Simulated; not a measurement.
## Structure search for ScAsSe4

These are results of an electronic-structure code, DFT PBE, scalar-relativistic, plane waves, PAW, not measurements. Settings: cutoff 420 eV, Γ-centred meshes spaced at most about 0.3 Å⁻¹, and about 0.25 Å⁻¹ or finer for metals (2π included), Gaussian smearing. No spin polarisation.

The zero of energy is the elements' standard structures at the same level; no fitted shifts are applied.

These are static total energies at zero pressure. Only the structures computed here compete, so a lower one can exist. For metals, differences of a few meV/atom aren't resolved. No dispersion correction is applied, so the spacing and binding between layers, chains or molecules are poorly described (P1, P2/m at 25.2 Å³/atom, Pm, I222), and this can change margins and order among such cells. Kohn–Sham gaps at this level usually fall short of measured ones. The reference forms of As and Se are held partly by dispersion forces, which this level lacks.

Invented guesses were relaxed alike, and ends that match in structure were merged. ΔE counts from the first row. Coordination counts Se atoms around As and Sc (those within 1.25 times the shortest such distance or 1.15 times the sum of covalent radii, 1.27 where that leaves under three; a plus sign parts nearer from farther groups). The ends were matched against large subsets of the Crystallography Open Database and the Materials Project, so a missing match doesn't prove that a structure is unreported.

```
#                                        reached from  type and space group  atoms  Å³/atom  coordination  ΔE (meV/atom)  gap on mesh (eV)  in databases
1  a relaxed cell, shaken at random and relaxed again            P1 (No. 1)      6     28.1    Sc 7, As 3              0              0.81      no match
2                                  LiAgF4 type (P2/m)         P2/m (No. 10)      6     25.1  Sc 4+2, As 6            139              0.00      no match
3                                  BaCaI4 type (P2/m)         P2/m (No. 10)      6     25.2    Sc 6, As 6            149              0.00      no match
4                                    TaMoS4 type (Pm)            Pm (No. 6)      6     31.4  Sc 6, As 4+1            155              0.45      no match
5                 a cell proposed by chemical analogy         Cmcm (No. 63)     12     26.7    Sc 6, As 4            166              0.00      no match
6                                    BPS4 type (I222)         I222 (No. 23)      6     34.5    Sc 4, As 4            172              0.78      no match
7                 a cell proposed by chemical analogy       I4_1/a (No. 88)     12     23.7    Sc 8, As 4            176              0.00      no match
```

The lowest: Space group P1 (No. 1), triclinic, a = 3.793 Å, b = 6.405 Å, c = 7.576 Å, α = 108.2°, β = 104.5°, γ = 90.3°. Around Sc lie 7 Se at 2.70–2.81 Å; As is surrounded by 3 Se at 2.43–2.55 Å; Se on its first site is surrounded by 1 Se at 2.41 Å and 2 Sc at 2.81 Å; Se on its second site is surrounded by 1 As at 2.43 Å and 2 Sc at 2.76 Å; Se on its third site has 1 Se at 2.41 Å and 2 Sc at 2.70–2.71 Å; 1 more site not described. Its energy over the elements is −0.727 eV/atom. Whether it is stable depends on the other phases of the system, which aren't compared here. An observed structure of this formula, if there is one, may be missing.

```
Sc As Se
1.0
     3.79269    0.00000    0.00000
    -0.03631    6.40493    0.00000
    -1.89368   -2.38126    6.93779
Sc As Se
1 1 4
Direct
  0.36579 0.44007 0.70487
  0.09478 0.54043 0.16168
  0.71551 0.33011 0.40549
  0.94164 0.23400 0.86105
  0.83001 0.70116 0.62837
  0.55228 0.75442 0.07193
```

The second: Space group P2/m (No. 10), monoclinic, a = 5.498 Å, b = 3.951 Å, c = 6.983 Å, β = 97.6°. Sc has 4 Se at 2.63 Å and 2 Se at 2.99 Å; As has 2 Se at 2.61 Å and 4 Se at 2.82 Å; Se on its first site has 1 As at 2.61 Å and 2 Sc at 2.63 Å; around Se on its second site lie 1 Se at 2.40 Å, 2 As at 2.82 Å and 1 Sc at 2.99 Å. Counting Se atoms around As and Sc, the first has Sc 7, As 3 and the second has Sc 4+2, As 6. The first and the second both hold Se–Se pairs. Cells relaxed within their symmetry can be saddle points.

```yaml
crystal:
  lattice:
    - [5.49756, 0.00000, 0.00000]
    - [0.00000, 3.95128, 0.00000]
    - [-0.92235, 0.00000, 6.92149]
  atoms:
    - { symbol: Sc, position: [0.50000, 0.50000, 0.50000] }
    - { symbol: As, position: [0.00000, 0.00000, 0.00000] }
    - { symbol: Se, position: [0.78298, 0.00000, 0.64497] }
    - { symbol: Se, position: [0.31667, 0.50000, 0.88513] }
    - { symbol: Se, position: [0.68333, 0.50000, 0.11487] }
    - { symbol: Se, position: [0.21702, 0.00000, 0.35503] }
```

Some candidate types were left out of the draw beforehand, so a known form may be missing.
